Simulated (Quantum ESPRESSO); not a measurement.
Field gradients of Ca(ZnP)2 from a PBE PAW density (pw.x of a modified build of Quantum ESPRESSO, JTH datasets) with the all-electron reconstruction of Petrilli and co-workers, 20 Ha, k-mesh 7×7×4 through Γ:

```
CELL_PARAMETERS angstrom
      4.01543     0.00000     0.00000
     -2.00771     3.47746     0.00000
      0.00000     0.00000     6.81288
ATOMIC_POSITIONS crystal
  Ca 0.00000 0.00000 0.00000
  Zn 0.33333 0.66667 0.63328
  Zn 0.66667 0.33333 0.36672
  P  0.66667 0.33333 0.73625
  P  0.33333 0.66667 0.26375
```
The geometry is a computed Materials Project entry, not a measured one. It is Ca(ZnP)2 in P-3m1; whether this form has been observed was not checked. Stability against distortions was not tested. Forces on the atoms reach 0.18 eV/Å at this level.

Vzz is the sum of three terms, each taken along its main axis: the smooth valence density, the ions (nucleus and frozen core) with the augmentation charges of all other spheres, and the all-electron minus smooth density in the atom's own sphere. The split hangs on the datasets.  Cores are frozen. Against all-electron runs on small test molecules, this scheme's |Vzz| missed by +4 % on Zn. P had no test against all-electron runs.

| site | smooth valence density | ions and other spheres | own sphere | Vzz (a.u.) |
|---|---|---|---|---|
| Zn (atoms 2, 3) | -0.014 | 0.015 | (withheld) | (withheld) |
| P (atoms 4, 5) | 0.006 | -0.008 | (withheld) | (withheld) |

### Question
What belongs in the gaps?

### Answer

- Zn (atoms 2, 3), own sphere: 0.146
- Zn (atoms 2, 3), Vzz (a.u.): 0.146
- P (atoms 4, 5), own sphere: -0.056
- P (atoms 4, 5), Vzz (a.u.): -0.058
